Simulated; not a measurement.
## ³³S nuclear quadrupole resonance in MoS₂

Cell: a structure deposited in the COD, ions relaxed with PBE at fixed cell.

```cif
data_structure
_symmetry_space_group_name_H-M 'P 1'
_symmetry_Int_Tables_number 1
_cell_length_a 3.1690
_cell_length_b 3.1690
_cell_length_c 12.3240
_cell_angle_alpha 90.000
_cell_angle_beta 90.000
_cell_angle_gamma 120.000
_cell_volume 107.18
loop_
_atom_site_label
_atom_site_type_symbol
_atom_site_fract_x
_atom_site_fract_y
_atom_site_fract_z
_atom_site_occupancy
Mo1 Mo 0.33333 0.66667 0.25000 1
Mo2 Mo 0.66667 0.33333 0.75000 1
S3 S 0.33333 0.66667 0.62327 1
S4 S 0.66667 0.33333 0.12327 1
S5 S 0.33333 0.66667 0.87673 1
S6 S 0.66667 0.33333 0.37673 1
```

Sites (sets of like atoms) are named by element and the number of their first atom in this list.

Level of theory: DFT, LDA, plane waves and PAW, scalar-relativistic, collinear spin, 420 eV cutoff, Γ-centred 11×11×3 k-points, Fermi–Dirac smearing 0.02 eV. Start moments as typed (μB): 2 on each Mo, none on the rest.

³³S: I = 3/2, Q = -69.40 mb (year-2017 value). Static lattice, zero field.

**Question.** Predict the zero-field ³³S lines of each site.

**Answer.** For I = 3/2 there is one line, ν = (|C_Q|/2)(1 + η²/3)^½.

| site | atoms | V_zz (10²¹ V/m²) | C_Q (MHz) | η | line frequencies (MHz) |
| --- | --- | --- | --- | --- | --- |
| S | 3, 4, 5, 6 | -5.32 | 8.93 | 0.00 | 4.47 |

An axis of threefold or higher order runs through S, so V_zz lies along it and η is zero.

At this cell the LDA pressure is -5 GPa, so with LDA the cell would shrink if it were relaxed. The largest force is 0.4 eV/Å, so the atoms aren't at the calculated equilibrium and relaxing them would move these values. Without spin–orbit coupling (the program notes it for Mo) the gradients can shift by some per cent, and by up to a factor of two, as the program warns. The start moments die out, and the run ends without spin.

Cost: the run behind this (6 atoms in its input) took 3.5 s (wall time) on 4 threads of AMD EPYC 9R45 (Zen 5), with a peak memory of 0.64 GiB. Launch command: `dft run input.yaml --threads 4 --pin off --max-ram 10240MiB --backend cpu --events-out ev --progress --plain --runs-dir out`. The host was shared with other jobs. The program was a development build.
